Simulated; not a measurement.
TiBr2:
```cif
data_Br2Ti
_chemical_formula_sum 'Br2 Ti1'
_space_group_name_H-M_alt 'P 1'
_space_group_IT_number 1
_cell_length_a 3.37842
_cell_length_b 3.37842
_cell_length_c 6.53825
_cell_angle_alpha 90.000
_cell_angle_beta 90.000
_cell_angle_gamma 120.000
loop_
_space_group_symop_operation_xyz
  'x, y, z'
loop_
_atom_site_label
_atom_site_type_symbol
_atom_site_fract_x
_atom_site_fract_y
_atom_site_fract_z
_atom_site_occupancy
Br1 Br 0.33333 0.66667 0.25531 1
Br2 Br 0.66667 0.33333 0.74469 1
Ti1 Ti 0.00000 0.00000 0.00000 1
```

Relaxed with LDA.

**Question.** Decompose the optical modes at the zone centre into irreducible representations, and say which are infrared and Raman allowed.

**Answer.** Point group -3m: Γ_opt = A1g + A2u + Eg + Eu. Infrared: A2u, Eu. Raman: A1g, Eg.

**Question.** Assign frequencies (DFPT, the unnamed program at the LDA level (PAW)).

**Answer.** Eg 128, A1g 175, Eu 256, A2u 315 cm⁻¹.

Space group P-3m1 (CdI2 type). The workflow started from an entry of the Crystallography Open Database (COD). Whether it is the stable phase at ambient conditions was not checked. The LDA relaxation kept the symmetry of its start; of distortions, only those at the zone centre were tested. No spin polarisation was allowed. The volume lies over 15 % below that of the usual cell of this phase: another minimum, or an error of the functional. A crystal of weakly bound layers computed without a dispersion correction: the cell and the soft elastic constants depend strongly on that. As this level gives no gap, phonon frequencies hold no LO–TO term and depend on the k-mesh and smearing (Fermi–Dirac, 0.1 eV here).

Potentials: the later of the program's two PAW sets.
